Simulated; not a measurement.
Here is the system:

TlSbS$_{2}$:
Space group P-1 (No. 2); a = 6.246 Å, b = 6.453 Å, c = 11.870 Å, α = 101.17°, β = 97.41°, γ = 104.07°

```csv
atom,site,symmetry,x,y,z
Tl,2i,1,0.4373,0.6929,0.3376
Tl,2i,1,0.0975,0.2812,0.9141
Sb,2i,1,0.5955,0.2084,0.1561
Sb,2i,1,0.0262,0.2089,0.4050
S,2i,1,0.4146,0.8185,0.0941
S,2i,1,0.9945,0.2136,0.1746
S,2i,1,0.6280,0.2059,0.3795
S,2i,1,0.0134,0.1837,0.6370
```

This is the r²SCAN-relaxed structure.

Task: All from the unnamed program at the r²SCAN level (PAW), unless another level is named. Estimate the Bader charges.

Result: Tl +0.62 to +0.64, Sb +1.19 to +1.21, S -0.92 to -0.90 e.

The workflow started from an entry of the Crystallography Open Database (COD). Its standing as an ambient phase is unchecked. Symmetry was held in the r²SCAN relaxation; its stability against distortions is not shown here. Spin–orbit coupling is left out wherever it is not named.

Potentials: the later of the program's two PAW sets.
